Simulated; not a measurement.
# Calculated with an electronic-structure code: HfTa2, settings compared

Input:

```yaml
crystal:
  lattice:
    - [0.0, 3.828893, 3.828893]
    - [3.828893, 0.0, 3.828893]
    - [3.828893, 3.828893, 0.0]
  atoms:
    - { symbol: Ta, position: [0.625, 0.625, 0.625] }
    - { symbol: Ta, position: [0.125, 0.625, 0.625] }
    - { symbol: Ta, position: [0.625, 0.625, 0.125] }
    - { symbol: Ta, position: [0.625, 0.125, 0.625] }
    - { symbol: Hf, position: [0.0, 0.0, 0.0] }
    - { symbol: Hf, position: [0.25, 0.25, 0.25] }
  symmetry: { tolerance: 0.0003 }
kpoints:
  mp_grid: { grid: [4, 4, 4], shift: [0, 0, 0] }
magnetization:
  spin_polarized: false
scf:
  occupations: { method: methfessel_paxton, width: 0.0184 }
hamiltonian:
  pseudopotentials: { kind: paw }
  xc: pbesol
basis:
  ecutwfc: 420
output:
  forces: true
  stress: true
  eigenvalues: true
```

Run with:

```bash
dft run input.yaml --threads 1 --pin off --max-ram 2560MiB --backend cpu --events-out ev --progress --plain --runs-dir out
```

Origin of the cell: a known structure type with other elements, at an estimated volume, so it need not be a known compound.

Output of this run (shortened):

```
SCF iter   1: F=—  HF=-70421.404535 eV  Δρ=7.69e-3  dr2=7.11e-2  defer=5
SCF iter   2: F=—  HF=-70421.388955 eV  S|Δr|=    0.00e0  Δρ=4.40e-3  dr2=2.35e-2  defer=29
SCF iter   3: F=—  HF=-70421.382943 eV  S|Δr|=    0.00e0  Δρ=7.17e-4  dr2=3.02e-4  defer=11
SCF iter   4: F=—  HF=-70421.382156 eV  S|Δr|=    0.00e0  Δρ=4.17e-4  dr2=1.72e-4  defer=11
SCF iter   5: F=—  HF=-70421.382133 eV  S|Δr|=    0.00e0  Δρ=1.36e-4  dr2=2.39e-5  defer=11
SCF iter   6: F=—  HF=-70421.382142 eV  S|Δr|=    0.00e0  Δρ=3.89e-5  dr2=2.27e-6  defer=11
SCF iter   7: F=-70421.382142 eV  HF=-70421.382142 eV  S|Δr|=    0.00e0  Δρ=6.57e-6  dr2=7.34e-8
SCF 1 converged in 7 iterations: F = -70421.382142 eV  dr2 = 7.34e-8
SCF converged after 7 iterations
Stability not checked: this state was not tested for a lower state beside it, because cold or Methfessel-Paxton smearing, or corrected tetrahedra, fill the levels in a way that the test cannot read (fill_not_monotonic; […]
Free energy (F): -70421.382142 eV
Harris-Foulkes:  -70421.382142 eV  (|F-HF|=6.02e-8)
Internal energy: -70421.382428 eV  (E = F + TS)
E sigma→0 (E₀):  -70421.382213 eV
Entropy (-TS):   0.000286 eV (0.048 meV/atom)
Fermi energy:    19.383079 eV
--- Per-component energies (eV) ---
  E_band       = -274.044543
  E_kinetic    = 2321.462872
  E_local      = -12901.377271  (includes V_loc(G=0)·N_el)
  E_nonlocal   = -2400.526628
  E_hartree    = 5839.947277
  E_xc         = -1465.763157
  E_vxc        = -1350.343665  (∫ρ·V_xc dr)
  E_paw        = -46706.463504  (= ΣΔE_a)
  E_vpaw       = 2376.832927  (= ΣTr[D̂ρ^β])
  E_aug_tail   = 0.000734  (compensation charges beyond the density's cutoff)
  E_ewald      = -15112.019520
  E_core_change = 3.356769  (= ΣΔE_core)
  E_smearing   = 0.000286  (= −TS)
  Σ components = -70421.382142   (vs F -70421.382142, Δ=0.00e0)
--- Forces (eV/Å), atoms counted from 1 ---
  atom   1  Ta     0.000000    -0.000000    -0.000000
  atom   2  Ta     0.000000    -0.000000     0.000000
  atom   3  Ta     0.000000    -0.000000     0.000000
  atom   4  Ta     0.000000    -0.000000     0.000000
  atom   5  Hf     0.000000     0.000000    -0.000000
  atom   6  Hf    -0.000000     0.000000     0.000000
  max |Σ_I F_I| component: 2.31e-18 eV/Å
--- Stress (GPa, compression-positive) ---
        6.422535       0.000000       0.000000
       -0.000000       6.422535       0.000000
        0.000000       0.000000       6.422535
  P = ⅓ Tr σ = 6.4225 GPa (64.225 kbar)
```

The same input was run again with these changes:

1. `scf.eigensolver.kind` default → davidson
2. `kpoints.mp_grid.grid` [4, 4, 4] → [5, 5, 5]
3. `scf.occupations.width` 0.0184 → default; `scf.occupations.method` methfessel_paxton → tetrahedron; `scf.initial_density.chi_scale` default → 0.0
4. `hamiltonian.hubbard` default → { sites: [{ species: Hf, l: d, u_eff: 20.0 }] }; `scf.max_iter` default → 100

```csv
run,end,SCF iterations,P (GPa),max force component (eV/Å),moment (μB),ΔE(σ→0) (meV/atom)
base,converged,7,6.42,0.000,–,0
1,converged,8,6.42,0.000,–,0.00
2,converged,7,6.14,0.000,–,-18.55
3,converged,10,6.22,0.000,–,-9.23
4,converged,11,37.14,0.000,–,–
```

Energies are compared only where functional, datasets, charge and starting cell are the same.

Not properties of the system: run 4 (an enormous U).

Caveats of the base run: no moments, though an odd count or open d shells may carry them; no spin-orbit coupling, though heavy elements are present; the k mesh is coarse if the cell is a metal.

Run 3: forces and stress under tetrahedra may miss the slope of the energy.

Time of the base run: 3.5 s on 1 thread of Arm Neoverse V2, with other jobs on the host, peak memory 0.4 GiB, from the program's own first density.
